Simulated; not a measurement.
TaAs2:
```xyz
6
Lattice="4.6654 1.6849 0.0000 -4.6654 1.6849 0.0000 -3.8331 0.0000 6.7318" Properties=species:S:1:pos:R:3 pbc="T T T"
Ta     0.1159     1.6849     5.4173
Ta    -3.9490     1.6849     1.3145
As    -5.3778     1.6849     3.5498
As     1.5447     1.6849     3.1820
As    -2.5353     1.6849     6.0004
As    -1.2978     1.6849     0.7314
```

Relaxed with the unnamed program at the PBEsol level (PAW). Indices refer to the conventional cell of C2/m, a = 9.3308 Å, b = 3.3698 Å, c = 7.7466 Å, α = γ = 90.00°, β = 119.66°.

Problem. Simulate the powder diffraction pattern (neutron, λ = 1.5401 Å; lines above 1 %) up to 2θ = 90°.

Solution. Simulated powder pattern, neutron, λ = 1.5401 Å (kinematic, ideal powder, no thermal factors, coherent scattering alone; the 30 strongest lines at most, above 1 %, up to 2θ = 90°):

| 2θ (°) | d (Å) | I/Imax (%) | hkl |
|---|---|---|---|
| 33.92 | 2.640 | 100 | (111) |
| 34.78 | 2.576 | 23 | (-2 0 3) |
| 35.33 | 2.538 | 37 | (-1 1 2) |
| 38.86 | 2.315 | 26 | (-4 0 2) |
| 39.51 | 2.278 | 33 | (-3 1 1) |
| 40.14 | 2.244 | 41 | (003) |
| 40.75 | 2.212 | 25 | (-3 1 2) |
| 42.79 | 2.111 | 22 | (-4 0 3) |
| 42.84 | 2.108 | 42 | (310) |
| 43.13 | 2.095 | 27 | (112) |
| 44.65 | 2.027 | 38 | (400) |
| 45.05 | 2.010 | 13 | (-1 1 3) |
| 46.27 | 1.960 | 56 | (-3 1 3) |
| 54.39 | 1.685 | 45 | (020) |
| 55.71 | 1.648 | 22 | (203) |
| 66.20 | 1.410 | 15 | (-2 2 3) |
| 68.11 | 1.375 | 16 | (114) |
| 68.84 | 1.362 | 21 | (-4 2 2) |
| 69.71 | 1.347 | 34 | (023) |
| 70.04 | 1.342 | 14 | (-6 0 5) |
| 71.57 | 1.317 | 19 | (-4 2 3) |
| 71.88 | 1.312 | 22 | (511) |
| 72.92 | 1.296 | 36 | (420) |
| 76.84 | 1.239 | 49 | (-7 1 3) |
| 81.52 | 1.179 | 34 | (-5 1 6) |
| 81.63 | 1.178 | 26 | (223) |
| 83.35 | 1.158 | 18 | (115) |
| 85.13 | 1.138 | 18 | (-8 0 2) |
| 86.31 | 1.126 | 22 | (-1 1 6) |
| 89.33 | 1.095 | 29 | (710) |

The workflow started from a Materials Project entry (that database holds measured and hypothetical structures alike); the Crystallography Open Database copy checked does not list it. Its standing as an ambient phase is unchecked. The cell was relaxed with PBEsol under the symmetry of its start; whether a distortion lowers the energy is not shown. No spin polarisation was allowed. Spin–orbit coupling is left out wherever it is not named.

Potentials: the later of the program's two PAW sets.
